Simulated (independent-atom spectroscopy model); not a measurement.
**SmCu₂O₄: X-ray fluorescence**

Material: SmCu₂O₄, density 7.164 g/cm³ (from a DFT-relaxed cell). Calculated with the Sherman equation for a thick sample under monochromatic light: primary fluorescence only, ideal detector. Only a fixed set of main lines is modelled (Kα, Kβ; from Sc Lℓ, Lη, Lα, Lβ1-4,6,15, Lγ1-3; from Gd Mα and Mβ, which are rough), and Siegbahn partners within 80 eV are merged at their weighted mean. Lines under 1 keV or 0.3 % are left out.

Conditions: 30 keV photons, incidence 90°, take-off 30° from the surface.

```tsv
energy (keV)	assignment	relative intensity	depth (μm)
4.993	Sm Lℓ	0.69	3.0
5.589	Sm Lη	0.37	4.0
5.633	Sm Lα1,2	23.2	4.1
6.196	Sm Lβ4	4.8	5.2
6.206	Sm Lβ1	18.7	5.2
6.317	Sm Lβ3	7.4	5.4
6.587	Sm Lβ2,15	5.7	6.0
7.183	Sm Lγ1	2.2	3.6
7.482	Sm Lγ2,3	1.7	3.0
8.041	Cu Kα1,2	100.0	3.2
8.905	Cu Kβ1,3	17.3	4.1
```

The depth is the 1/e sampling depth of each line in this geometry.

No peak is listed for O: its lines are not excited, lie outside the range or fall under the cut.
